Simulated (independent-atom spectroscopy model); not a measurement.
# X-ray reflectivity of IrO₂ / La / Pd / Ni / InP

Model calculation of the specular X-ray reflectivity by Parratt recursion with Névot-Croce roughness and Henke factors; no beam divergence or background; θ is the grazing angle of incidence, not 2θ. Photon energy 8047.8 eV; layers from the top.

```tsv
layer	density (g/cm³)	thickness (nm)	roughness of its top (nm)
IrO₂	10.07	7.46	0.47
La	5.58	17.1	0.78
Pd	11.09	5.99	0.65
Ni	7.64	3.86	0.63
InP	4.81	substrate	0.94
```

(θ (°), log₁₀ R): (0.080, -0.01), (0.110, -0.02), (0.140, -0.03), (0.170, -0.03), (0.200, -0.04), (0.230, -0.05), (0.260, -0.07), (0.290, -0.09), (0.320, -0.15), (0.350, -0.26), (0.380, -0.23), (0.410, -0.36), (0.440, -0.85), (0.470, -0.66), (0.500, -0.61), (0.530, -0.89), (0.560, -1.65), (0.590, -1.82), (0.620, -1.50), (0.650, -1.59), (0.680, -2.11), (0.710, -4.72), (0.740, -2.31), (0.770, -2.04), (0.800, -2.19), (0.830, -2.60), (0.860, -2.63), (0.890, -2.44), (0.920, -2.42), (0.950, -2.44), (0.980, -2.41), (1.010, -2.49), (1.040, -2.86), (1.070, -3.52), (1.100, -3.02), (1.130, -2.73), (1.160, -2.83), (1.190, -3.38), (1.220, -5.24), (1.250, -3.38)

The reflectivity stays below one half from 0.41° on. Away from its ends the grid shows 7 minima deeper than 0.02 in log₁₀ R, and log₁₀ R is -3.4 at 1.25°.
